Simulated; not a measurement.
The relaxed structure here is a generated cell of Si2W: the first start was made by placing the elements on the sites of a structure type, and the end was not matched to a known phase here, so it may be hypothetical. Known forms of Si2W include space group No. 139.

The end point of a relaxation of Si$_{2}$W. Calculation: r2SCAN (plane waves to 500 eV, PAW, scalar-relativistic).

```xyz
6
Lattice="-2.9939 2.9939 2.5768 2.9939 -2.9939 2.5768 2.9939 2.9939 -2.5768" Properties=species:S:1:pos:R:3 pbc="T T T"
Si     0.8390     3.8329     0.0000
Si     0.8390     2.1548     2.5768
Si     2.1548     0.8390     0.0000
Si     2.1548    -0.8390     2.5768
W      0.0000     0.0000     1.2884
W      0.0000     0.0000     3.8652
```

Determine the symmetry and give the standard cell with its independent sites.

Space group I4/mcm (No. 140); a = 5.988 Å, b = 5.988 Å, c = 5.154 Å, α = 90.00°, β = 90.00°, γ = 90.00°

| atom | site | symmetry | x | y | z |
|---|---|---|---|---|---|
| Si | 8h | m.2m | 0.3599 | 0.1401 | 0.0000 |
| W | 4a | 422 | 0.0000 | 0.0000 | 0.2500 |

This is the AFLOW prototype A2B_tI12_140_h_a (C16, as in Al2Cu).

Give the shortest distances between elements (the closest pairs, up to four, under 3.6 Å).

Si–Si 2.37 Å; W–W 2.58 Å; Si–W 2.65 Å.

```json
{
 "volume_per_atom": "15.40 Å³",
 "density": "8.63 g/cm³",
 "band_gap": "zero (metallic)",
 "Density of states at the Fermi level": "about 0.12 states/eV/atom (0.05 eV Fermi–Dirac broadening, 12×12×12 k-mesh)"
}
```

No spin polarisation in the result.

The run could not lose the symmetry of its start, so the end can be a saddle point.
